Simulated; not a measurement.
Q: Free-standing sheets of Ag2S, P4/nmm layer and HfS2, 1T layer are relaxed with LDA in a plane-wave PAW code. Aligned at the vacuum level, what band offsets and what type of junction result?

A: Ag2S: VBM -5.85, CBM -4.64 eV; HfS2: VBM -6.39, CBM -5.41 eV. Valence offset 0.54 eV (Ag2S higher), conduction offset 0.77 eV (HfS2 lower): type II (staggered).

Natural alignment of Kohn–Sham levels: no interface dipole, strain or quasiparticle shift.

All cells were relaxed under the symmetry of their starts (and spin orders); stability against distortions was not tested throughout. Rows with no word on spin ran without spin polarisation. Scalar-relativistic: spin–orbit coupling is off unless named, which matters more the heavier the elements.

Potentials: the later of the program's two PAW sets.

Edges and masses are those of Kohn–Sham bands, whose gap is no quasiparticle gap.
